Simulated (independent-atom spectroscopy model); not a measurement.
Calculated: angle-resolved photoelectron peak ratio of a uniform film on a substrate, with effective attenuation lengths from TPP-2M inelastic mean free paths (nominal band gaps) corrected for elastic scattering by the single-scattering albedo, Dirac-Hartree-Slater cross sections, magic-angle geometry in the dipole approximation. Angles are from the surface normal. Film Pt (20.04 g/cm³) on SrTiO₃ (5.12 g/cm³), photon energy 1486.7 eV, peaks Pt 4d5/2 (film) and O 1s (substrate).

Attenuation lengths: 1.04 nm for the film peak in the film, 0.894 nm for the substrate peak in the film and 1.58 nm in the substrate.

Question: The model is R = R∞·[1 − exp(−d/(L_f cos θ))]/exp(−d/(L_s cos θ)), with L_f and L_s the lengths of the film and substrate peaks in the film, and R∞ = 3.147 the ratio of the two bulk signals. How thick is the film?

| emission angle (°) | film/substrate ratio |
| --- | --- |
| 0 | 25.1 |
| 10 | 26.2 |
| 20 | 29.6 |
| 30 | 37.1 |
| 40 | 53.6 |
| 45 | 69.5 |
| 50 | 97.0 |
| 55 | 150 |

Answer: d = 2.0 nm. At normal emission 1 − exp(−d/L_f) = 0.853 and exp(−d/L_s) = 0.107, which gives R ≈ 25.1.
